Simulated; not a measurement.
With plane-wave PAW PBE, Ta$_{2}$Si in the tetragonal phase (I4/mcm; Ta on 8h, Si on 4a) relaxes to a = 6.193 Å, c = 5.082 Å. Against the elements it lies at -54 kJ/mol-atom, with no fitted shifts.

Electronic character: metallic (no gap).

The first step of the workflow began from a Materials Project structure, measured or hypothetical; the Crystallography Open Database copy checked does not list it. Whether it is the stable phase at ambient conditions was not checked. Symmetry was held in the PBE relaxation; its stability against distortions is not shown here. No spin polarisation was allowed. The references are the lowest solids computed at this level, not always the standard phases. Spin–orbit coupling is left out wherever it is not named.

Potentials: the later of the program's two PAW sets.
